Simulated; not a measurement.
Ti$_{3}$Si:
```xyz
4
Lattice="0.0000 3.1231 3.1231 3.1231 0.0000 3.1231 3.1231 3.1231 0.0000" Properties=species:S:1:pos:R:3 pbc="T T T"
Si     0.0000     0.0000     0.0000
Ti     3.1231     3.1231     3.1231
Ti     1.5616     1.5616     1.5616
Ti     4.6847     4.6847     4.6847
```

Relaxed with HSE06. Special points in fractions of this cell's reciprocal vectors: Γ (0.000, 0.000, 0.000); X (0.500, 0.000, 0.500); U (0.625, 0.250, 0.625); K (0.375, 0.375, 0.750); L (0.500, 0.500, 0.500); W (0.500, 0.250, 0.750).

Q: List the band energies nearest the Fermi level at these points for plane-wave PAW HSE06.

A: In eV from the Fermi level; about four levels below and three above (degenerate sets whole), none deeper than 8.9 eV; points with the same levels are listed once.

| k | below | above |
|---|---|---|
| Γ | -2.52 -2.52 -0.29 -0.29 -0.29 | 2.71 3.10 3.10 3.10 |
| X | -2.41 -2.41 -0.51 -0.10 -0.10 | 1.77 1.77 1.78 |
| U | -2.86 -2.32 -0.86 -0.81 | 0.25 0.56 0.82 |
| L | -0.63 -0.63 -0.46 -0.43 -0.43 | 0.90 1.38 1.38 |
| W | -3.44 -1.82 -0.90 -0.90 | 0.14 0.93 0.93 |

Space group Fm-3m. The cell is a constructed one: a structure type filled with these elements; the Crystallography Open Database copy checked does not list it. Its standing as an ambient phase is unchecked. The HSE06 relaxation kept the symmetry of its start; whether a distortion lowers the energy is not shown. No spin polarisation was allowed. The volume ended 25 % below that of the constructed starting cell; nearly all of this change came in a PBEsol relaxation run before the HSE06 one. The hybrid run found no gap, on a coarse k-mesh.

Potentials: the later of the program's two PAW sets.
